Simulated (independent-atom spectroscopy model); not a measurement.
## X-ray reflectivity of ZrN / IrO₂ / BaTiO₃ / PbS / SiC

Calculated: specular X-ray reflectivity by Parratt recursion with Névot-Croce roughness and Henke factors; no beam divergence or background; θ is the grazing angle of incidence, not 2θ. Photon energy 8047.8 eV; layers from the top.

```
 layer  density (g/cm³)  thickness (nm)  roughness of its top (nm)
   ZrN              6.8            25.9                       0.88
  IrO₂            10.86            22.2                       0.56
BaTiO₃             5.38            33.9                       0.42
   PbS             6.84            27.3                       0.44
   SiC             3.21       substrate                       0.33
```

(θ (°), log₁₀ R): (0.060, -0.01), (0.070, -0.01), (0.080, -0.01), (0.090, -0.01), (0.100, -0.01), (0.110, -0.01), (0.120, -0.02), (0.130, -0.02), (0.140, -0.02), (0.150, -0.02), (0.160, -0.02), (0.170, -0.02), (0.180, -0.03), (0.190, -0.03), (0.200, -0.03), (0.210, -0.03), (0.220, -0.03), (0.230, -0.04), (0.240, -0.04), (0.250, -0.04), (0.260, -0.05), (0.270, -0.05), (0.280, -0.06), (0.290, -0.06), (0.300, -0.07), (0.310, -0.08), (0.320, -0.09), (0.330, -0.10), (0.340, -0.13), (0.350, -0.17), (0.360, -0.26), (0.370, -0.51), (0.380, -1.41), (0.390, -0.73), (0.400, -0.44), (0.410, -0.43), (0.420, -0.59), (0.430, -1.03), (0.440, -2.65), (0.450, -1.73), (0.460, -1.40), (0.470, -1.41), (0.480, -1.36), (0.490, -1.15), (0.500, -1.08), (0.510, -1.16), (0.520, -1.32), (0.530, -1.67), (0.540, -2.65), (0.550, -2.58)

The reflectivity stays below one half from 0.37° on. Away from its ends the grid shows 3 minima deeper than 0.02 in log₁₀ R, and log₁₀ R is -2.6 at 0.55°.
